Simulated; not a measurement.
Relaxed-ion elastic tensor of MoN in space group P-6m2 (No. 187; Mo on 1a, N on 1f) in GPa (Voigt order), PBEsol (plane waves, PAW); density 9.22 g/cm³, 9.90 Å³ per atom.

```
648  192  241  0.0  0.0  0.0
192  648  241  0.0  0.0  0.0
241  241  778  0.0  0.0  0.0
0.0  0.0  0.0  132  0.0  0.0
0.0  0.0  0.0  0.0  132  0.0
0.0  0.0  0.0  0.0  0.0  228
```

Task: Is the crystal mechanically stable?

Result: Yes: the smallest eigenvalue of C is 132 GPa.

Task: Work out the Voigt, Reuss and Hill averages.

Result: K_V = 380, K_R = 376, K_H = 378; G_V = 192, G_R = 178, G_H = 185 GPa.

Task: Give Young's modulus, Poisson's ratio, Pugh's ratio and the universal anisotropy index.

Result: E = 9KG/(3K + G) = 476 GPa; ν = 0.29; K/G = 2.05 (ductile by the Pugh limit of 1.75); A_U = 5G_V/G_R + K_V/K_R − 6 = 0.41.

Task: Estimate the sound speeds and the Debye temperature.

Result: v_l = √((K + 4G/3)/ρ) = 8230 m/s, v_t = √(G/ρ) = 4470 m/s, mean 4990 m/s; Θ = (h/k)(3n/4πV)^(1/3) v_m = 692 K.

Task: Solve the Christoffel equation for the three sound speeds along x, y, z.

Result: Eigenvalues of C_ijkl n_j n_l equal ρv². In km/s, slowest first: x 3.78, 4.97, 8.38; y 3.78, 4.97, 8.38; z 3.78, 3.78, 9.18.

Task: How much does each axis shrink under pressure?

Result: Linear compressibilities β_i = Σ_j S_ij (j = 1 to 3): x 1.00, y 1.00, z 0.67 per TPa.

The first step of the workflow began from a Materials Project structure, measured or hypothetical; the Crystallography Open Database copy checked does not list it. COD files the formula under space group No. 186. Whether it is the stable phase at ambient conditions was not checked. The PBEsol relaxation kept the symmetry of its start; whether a distortion lowers the energy is not shown. The run is not spin-polarised. As this level gives no gap, shear constants depend on the k-mesh and smearing (Fermi–Dirac, 0.1 eV here). On the denser mesh and wider smearing of the elastic run this cell carries a stress of 0.3 GPa.

Potentials: the earlier of the program's two PAW sets. The files were generated under PBE; for other functionals the program regenerates the frozen cores, and for LDA and PBEsol the local potential too.
